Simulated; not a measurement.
The relaxed structure here is a generated cell of GaAs: the first start was made by placing the elements on the sites of a structure type, and the end was not matched to a known phase here, so it may be hypothetical. Known forms of GaAs include space group No. 216.

One stationary structure of GaAs. Space group P6₃/mmc (No. 194), NiAs type. All values below come from r2SCAN (plane waves to 500 eV, PAW, scalar-relativistic).

```cif
data_As2Ga2
_chemical_formula_sum 'Ga2 As2'
_space_group_name_H-M_alt 'P 1'
_space_group_IT_number 1
_cell_length_a 3.73922
_cell_length_b 3.73922
_cell_length_c 6.31439
_cell_angle_alpha 90.000
_cell_angle_beta 90.000
_cell_angle_gamma 120.000
loop_
_space_group_symop_operation_xyz
  'x, y, z'
loop_
_atom_site_label
_atom_site_type_symbol
_atom_site_fract_x
_atom_site_fract_y
_atom_site_fract_z
_atom_site_occupancy
Ga1 Ga 0.00000 0.00000 0.00000 1
Ga2 Ga 0.00000 0.00000 0.50000 1
As1 As 0.33333 0.66667 0.25000 1
As2 As 0.66667 0.33333 0.75000 1
```

- Volume per atom = 19.11 Å³
- Density = 6.28 g/cm³
- Band gap = no gap (metallic)
- Density of states at the Fermi level = about 0.50 states/eV/atom (0.05 eV Fermi–Dirac broadening, 14×14×8 k-mesh)
- Shortest distances = As–Ga 2.67 Å; Ga–Ga 3.16 Å
- k-mesh = 14×14×8

Band energies at high-symmetry points (eV from the Fermi level; labels of this space group; no spin-orbit coupling), from −5 eV up to 4.6 eV:

| point | energies |
|---|---|
| Γ | -0.19 -0.13 -0.13 0.10 0.41 0.41 3.12 |
| M | -4.62 -4.26 -2.58 0.23 1.40 1.90 3.09 3.27 |
| K | -4.40 -3.58 -3.41 -3.41 -3.07 -3.07 |
| A | -4.93 -4.93 0.19 0.19 0.19 0.19 2.61 2.61 |
| L | -1.92 -1.92 -1.61 -1.61 -0.22 -0.22 3.95 3.95 |
| H | -4.88 -4.88 -0.24 -0.24 0.91 0.91 2.79 2.79 |

No spin polarisation in the result.

The run could not lower the symmetry of its start; a shaken copy of this end point relaxes with r2SCAN to P6₃mc (No. 186), 0.45 eV/atom lower.
